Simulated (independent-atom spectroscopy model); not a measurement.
Er₃TaO₇: ion backscattering

Material: Er₃TaO₇, density 9.306 g/cm³ (from a DFT-relaxed cell). Simulated ion backscattering from a thin film (Rutherford cross sections with L'Ecuyer screening, mean atomic weights, no energy loss or resonances); ideal resolution, and atoms about as light as the ion give no peak.

Conditions: 2.3 MeV ⁴He ions, scattering angle 120°.

```
energy (keV)  assignment  relative intensity  kinematic factor  cross section (b/sr)
        1066           O                 3.0            0.4635                 0.104
        2141          Er               100.0            0.9307                  7.95
        2152          Ta                38.4            0.9358                  9.16
```
